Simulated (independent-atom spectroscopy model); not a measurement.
## X-ray reflectivity of W / CdTe / GaN

Simulated: specular X-ray reflectivity by Parratt recursion with Névot-Croce roughness and Henke factors; no beam divergence or background; θ is the grazing angle of incidence, not 2θ. Photon energy 8047.8 eV; layers from the top.

```
layer  density (g/cm³)  thickness (nm)  roughness of its top (nm)
    W            16.64            4.38                       0.89
 CdTe             5.29             3.7                       0.67
  GaN             6.15       substrate                       0.71
```

(θ (°), log₁₀ R): (0.100, -0.02), (0.150, -0.03), (0.200, -0.04), (0.250, -0.05), (0.300, -0.08), (0.350, -0.22), (0.400, -0.33), (0.450, -0.43), (0.500, -0.54), (0.550, -0.67), (0.600, -0.82), (0.650, -0.99), (0.700, -1.19), (0.750, -1.42), (0.800, -1.67), (0.850, -1.96), (0.900, -2.28), (0.950, -2.65), (1.000, -3.08), (1.050, -3.64), (1.100, -4.46), (1.150, -4.75), (1.200, -4.20), (1.250, -3.92), (1.300, -3.78), (1.350, -3.72), (1.400, -3.70), (1.450, -3.73), (1.500, -3.79), (1.550, -3.87), (1.600, -3.99), (1.650, -4.13), (1.700, -4.30), (1.750, -4.50), (1.800, -4.73), (1.850, -4.98), (1.900, -5.26), (1.950, -5.54), (2.000, -5.80), (2.050, -5.99)

The reflectivity stays below one half from 0.4° on. Away from its ends the grid shows 1 minimum deeper than 0.02 in log₁₀ R, and log₁₀ R is -6.0 at 2.05°.
